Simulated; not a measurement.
C:
```xyz
4
Lattice="1.2265 0.7081 6.9677 -1.2265 0.7081 6.9677 0.0000 -1.4163 6.9677" Properties=species:S:1:pos:R:3 pbc="T T T"
C      0.0000     0.0000    19.2099
C      0.0000     0.0000     1.6933
C      0.0000     0.0000     5.2744
C      0.0000     0.0000    15.6288
```

Relaxed with r²SCAN+D4. Special points in fractions of this cell's reciprocal vectors: Γ (0.000, 0.000, 0.000); T (0.500, 0.500, 0.500); H2 (0.826, 0.174, 0.500); H0 (0.500, -0.174, 0.174); L (0.500, 0.000, 0.000); S0 (0.337, -0.337, 0.000); S2 (0.663, 0.000, 0.337); F (0.500, 0.000, 0.500).

Question: List the band energies nearest the Fermi level at these points for r²SCAN+D4 (plane waves, PAW).

Answer: In eV from the Fermi level; about four levels below and three above (degenerate sets whole), none deeper than 8.9 eV; … stands for higher levels left out; points with the same levels are listed once.

| k | below | above |
|---|---|---|
| Γ | -3.27 -3.27 -3.27 -3.27 | 4.02 … |
| T | -3.28 -3.28 -3.26 -3.26 | 6.22 6.81 8.73 8.73 |
| H2 | -0.36 -0.33 -0.06 | 0.62 10.08 11.70 |
| L | -6.90 -6.88 -3.01 -2.15 | 1.29 2.33 7.73 |
| S0 | -0.40 -0.26 | 0.01 0.52 10.08 |
| F | -6.91 -6.87 -2.67 -2.52 | 1.62 1.93 7.61 |

Space group R-3m. The first step of the workflow began from a Materials Project structure, measured or hypothetical; the Crystallography Open Database files this formula in space group No. 166, but the cells were not matched. It is not the phase usual at ambient conditions (space group No. 194, 227). Symmetry was held in the r²SCAN+D4 relaxation; its stability against distortions is not shown here. The Fermi level of a semimetal is unsure by some 0.05 eV on such meshes.

Potentials: the later of the program's two PAW sets.
